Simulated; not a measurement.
**How far is this TiB2 from the hull?**

The calculation used DFT PBE, scalar-relativistic, plane waves, PAW. All cells share a 420 eV cutoff and Γ-centred k meshes spaced at most about 0.3 Å⁻¹ (about 0.25 or finer for metals, 2π included). No spin polarisation.

The zero of energy is the elements' standard structures at the same level; no fitted shifts are applied.

All energies are static (0 K, no zero-point motion).

The competitors are the elements and 4 reference phases of this chemical system (from databases or known types: Ti3B, Ti3B4, TiB, TiB2), relaxed at the same level; other known phases may be missing.

The candidate was reached from: random cell.

```
CELL_PARAMETERS angstrom
3.88509 0.00000 0.00000
-1.94255 3.36459 0.00000
0.00000 0.00000 4.30659
ATOMIC_POSITIONS crystal
Ti 0.33333 0.66667 0.25000
Ti 0.66667 0.33333 0.75000
B 0.00000 0.00000 0.00000
B 0.00000 0.00000 0.50000
B 0.66667 0.33333 0.25000
B 0.33333 0.66667 0.75000
```

Task: Is it stable, and against what?

Result: Not the lowest form: another structure of the same formula lies lower. Its formation energy is 0.416 eV/atom. The lowest competing phase at this composition is this:

| phase | space group | source | share of atoms | ΔE_f (eV/atom) |
| --- | --- | --- | --- | --- |
| TiB2 | P6/mmm (No. 191) | COD | 1.0000 | -1.067 |

The candidate lies 1.48 eV/atom above this phase. The candidate matches no cell in the subsets of the Crystallography Open Database and the Materials Project at hand. A phase this far over the hull is unlikely to be made. It has the Ni2In type.
